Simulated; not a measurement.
**Profile along the O–Cd line in CdO (rock salt)**

CdO (rock salt), conventional cell a = 4.7061 Å, b = 4.7061 Å, c = 4.7061 Å, α = 90.00°, β = 90.00°, γ = 90.00°. The calculation uses the primitive cell of 2 atoms, to which meshes and values per cell refer.

Fields along a shortest O–Cd line of a {100} plane (2.35 Å), from O to Cd, interpolated on the slice's grid (step about 0.1 Å). These are r2SCAN (plane waves to 500 eV, PAW, scalar-relativistic) values and carry that method's errors. k mesh 12×12×12. These are valence fields of a PAW run, semicore shells included where kept as valence: close to a nucleus they are smooth pseudo fields. CdO was relaxed with its symmetry unable to fall.

```csv
distance from O (Å),valence electron density (e/Å³),electron localisation function
0.00,7.54,x
0.24,6.45,x
0.47,3.41,x
0.71,1.18,0.80
0.94,0.47,0.43
1.18,0.35,0.09
1.41,0.79,0.22
1.65,3.32,0.45
1.88,10.57,x
2.12,21.06,x
2.35,26.51,x
```

x: too close to a nucleus for the ELF to mean much.

Density on the O–Cd line (2.35 Å) at its density minimum, 1.1 Å from O: 0.34 e/Å³. ELF at that point: 0.1.
